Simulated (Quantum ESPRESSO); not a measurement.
Field gradients of RbAsF6 from a PBE PAW density (pw.x of a modified build of Quantum ESPRESSO, JTH datasets) with the all-electron reconstruction of Petrilli and co-workers, 22.5 Ha, k-mesh 5×5×5 through Γ:

```
RbAsF6
1.0
    3.71746     2.14628     2.47588
   -3.71746     2.14628     2.47588
    0.00000    -4.29255     2.47588
Rb As F
1 1 6
Direct
  0.50000   0.50000   0.50000
  0.00000   0.00000   0.00000
  0.08413   0.71314   0.79593
  0.91587   0.28686   0.20407
  0.79593   0.08413   0.71314
  0.20407   0.91587   0.28686
  0.71314   0.79593   0.08413
  0.28686   0.20407   0.91587
```
The cell was made here from a computed Materials Project entry: F3 and its equivalents moved by 0.04 Å along (0.52, 0.82, 0.26), space group kept. The parent is RbAsF6 in R-3; whether this form has been observed was not checked. Stability against distortions was not tested.

Vzz is the sum of three terms, each taken along its main axis: the smooth valence density, the ions (nucleus and frozen core) with the augmentation charges of all other spheres, and the all-electron minus smooth density in the atom's own sphere. The split hangs on the datasets.  Cores are frozen. Against all-electron runs on small test molecules, this scheme's |Vzz| missed by −6 to +4 % (−29 % in KF) on F. Rb had no test against all-electron runs.

| site | smooth valence density | ions and other spheres | own sphere | Vzz (a.u.) |
|---|---|---|---|---|
| Rb (atom 1) | -0.027 | 0.034 | ___ | ___ |
| F (atoms 3, 4, 5, 6, 7, 8) | -0.025 | 0.394 | ___ | ___ |

Q: Complete the blanks.

A: 
- Rb (atom 1), own sphere: 0.182
- Rb (atom 1), Vzz (a.u.): 0.188
- F (atoms 3, 4, 5, 6, 7, 8), own sphere: 1.731
- F (atoms 3, 4, 5, 6, 7, 8), Vzz (a.u.): 2.100
